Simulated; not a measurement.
SnRu3C:
```xyz
5
Lattice="4.0905 0.0000 0.0000 0.0000 4.0905 0.0000 0.0000 0.0000 4.0905" Properties=species:S:1:pos:R:3 pbc="T T T"
Sn     0.0000     0.0000     0.0000
Ru     0.0000     2.0453     2.0453
Ru     2.0453     0.0000     2.0453
Ru     2.0453     2.0453     0.0000
C      2.0453     2.0453     2.0453
```

Relaxed with PBE. Special points in fractions of this cell's reciprocal vectors: Γ (0.000, 0.000, 0.000); X (0.000, 0.500, 0.000); M (0.500, 0.500, 0.000); R (0.500, 0.500, 0.500).

Task: List the band energies nearest the Fermi level at these points for plane-wave PAW PBE.

Result: In eV from the Fermi level; about four levels below and three above (degenerate sets whole), none deeper than 8.9 eV; points with the same levels are listed once.

| k | below | above |
|---|---|---|
| Γ | -1.09 -1.09 -1.09 -0.83 -0.83 | 0.99 1.04 1.04 1.04 |
| X | -1.26 -1.26 -1.03 -0.34 | 1.04 1.30 1.30 |
| M | -1.09 -0.83 -0.47 -0.21 | 1.49 1.49 2.46 |
| R | -2.45 -2.45 -2.45 -0.50 -0.50 | 0.80 0.80 0.80 |

Space group Pm-3m (anti-perovskite). The start of the workflow was typed in or built on a structure type; neither database checked (COD, Materials Project) lists it. Its standing as an ambient phase is unchecked. The PBE relaxation kept the symmetry of its start; its stability against distortions is not shown here. The run is not spin-polarised. Spin–orbit coupling is left out wherever it is not named.

Potentials: the earlier of the program's two PAW sets.
